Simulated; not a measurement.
BeSO₄:
```cif
data_Be2O8S2
_chemical_formula_sum 'S2 Be2 O8'
_space_group_name_H-M_alt 'I-4'
_space_group_IT_number 82
_space_group_name_Hall 'I -4'
_cell_length_a 4.60502
_cell_length_b 4.60502
_cell_length_c 6.97788
_cell_angle_alpha 90.000
_cell_angle_beta 90.000
_cell_angle_gamma 90.000
loop_
_atom_site_label
_atom_site_type_symbol
_atom_site_symmetry_multiplicity
_atom_site_Wyckoff_symbol
_atom_site_fract_x
_atom_site_fract_y
_atom_site_fract_z
_atom_site_occupancy
S1 S 2 a 0.00000 0.00000 0.00000 1
Be1 Be 2 c 0.00000 0.50000 0.25000 1
O1 O 8 g 0.12794 0.76586 0.12001 1
```
(The calculation used a cell of 6 atoms; values per cell refer to that cell.)

Relaxed at zero pressure with PBE (plane waves, PAW).

Q: The volume is lowered by 6 % and shape and atoms relax at that volume. What pressure results, and how do the axes share the change?

A: 2.1 GPa; a -2.8 %, b -2.8 %, c -0.5 %; the energy rises by 5 meV/atom.

Q: The gap sampled on the k-mesh is 6.90 eV before. And after?

A: 7.04 eV.

Q: Give the new structure.

A: 
Space group I-4 (No. 82); a = b = 4.4753 Å, c = 6.9450 Å, α = β = γ = 90.00°

| atom | site | symmetry | x | y | z |
|---|---|---|---|---|---|
| S | 2a | -4.. | 0.0000 | 0.0000 | 0.0000 |
| Be | 2c | -4.. | 0.0000 | 0.5000 | 0.2500 |
| O | 8g | 1 | 0.2658 | 0.3565 | 0.3798 |

The phase is kept; no other phase was compared at this pressure.

The workflow started from an entry of the Crystallography Open Database (COD). Its standing as an ambient phase is unchecked. Symmetry was held in the PBE relaxation; whether a distortion lowers the energy is not shown.

Potentials: the later of the program's two PAW sets.
